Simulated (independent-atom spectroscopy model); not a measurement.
**X-ray reflectivity of Sc / MgO**

Calculated: specular X-ray reflectivity by Parratt recursion with Névot-Croce roughness and Henke factors; no beam divergence or background; θ is the grazing angle of incidence, not 2θ. Photon energy 10000 eV; layers from the top.

```
layer  density (g/cm³)  thickness (nm)  roughness of its top (nm)
   Sc              2.8            1.81                        0.6
  MgO             3.58       substrate                        0.6
```

(θ (°), log₁₀ R): (0.100, -0.01), (0.150, -0.02), (0.200, -0.03), (0.250, -0.94), (0.300, -1.54), (0.350, -1.96), (0.400, -2.30), (0.450, -2.61), (0.500, -2.89), (0.550, -3.15), (0.600, -3.39), (0.650, -3.63), (0.700, -3.86), (0.750, -4.08), (0.800, -4.28), (0.850, -4.47), (0.900, -4.64), (0.950, -4.79), (1.000, -4.92), (1.050, -5.02), (1.100, -5.12), (1.150, -5.20), (1.200, -5.27), (1.250, -5.35), (1.300, -5.42), (1.350, -5.50), (1.400, -5.58), (1.450, -5.67), (1.500, -5.76), (1.550, -5.86), (1.600, -5.96), (1.650, -6.07), (1.700, -6.18), (1.750, -6.30), (1.800, -6.42), (1.850, -6.55), (1.900, -6.69), (1.950, -6.83), (2.000, -6.97), (2.050, -7.12), (2.100, -7.28), (2.150, -7.44), (2.200, -7.61), (2.250, -7.79), (2.300, -7.97), (2.350, -8.16), (2.400, -8.35), (2.450, -8.55), (2.500, -8.75), (2.550, -8.96)

The reflectivity stays below one half from 0.25° on. Away from its ends the grid shows no minima deeper than 0.02 in log₁₀ R, and log₁₀ R is -9.0 at 2.55°.
